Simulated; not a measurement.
A starting guess for MgCdO₂:

```xyz
4
Lattice="3.3882 0.0000 0.0000 -1.6941 2.9343 0.0000 0.0000 0.0000 5.2682" Properties=species:S:1:pos:R:3 pbc="T T T"
Cd     0.0000     1.9562     0.0000
O      0.0000     1.9562     2.0283
Mg     1.6941     0.9781     2.6341
O      1.6941     0.9781     4.6624
```

**Question.** What pressure and largest force component does DFT-PBEsol with PAW potentials find here?

**Answer.** 12.9 GPa and 2.71 eV/Å.

**Question.** Cell and atoms are relaxed under the start's symmetry. What changes?

**Answer.** The volume grows by 6.6 % and the energy changes by -119 meV/atom; space group P3m1. Structure at the end of this first relaxation, on a coarse k-mesh:
```xyz
4
Lattice="3.3959 0.0000 0.0000 -1.6980 2.9410 0.0000 0.0000 0.0000 5.5913" Properties=species:S:1:pos:R:3 pbc="T T T"
Cd     0.0000     1.9606     0.0686
O      0.0000     1.9606     2.2606
Mg     1.6980     0.9803     2.8060
O      1.6980     0.9803     4.7613
```

The start of the workflow was typed in or built on a structure type; neither database checked (COD, Materials Project) lists it. Whether it is the stable phase at ambient conditions was not checked. Symmetry was held in the PBEsol relaxation; whether a distortion lowers the energy is not shown.

Potentials: the earlier of the program's two PAW sets. The files were generated under PBE; for other functionals the program regenerates the frozen cores, and for LDA and PBEsol the local potential too.
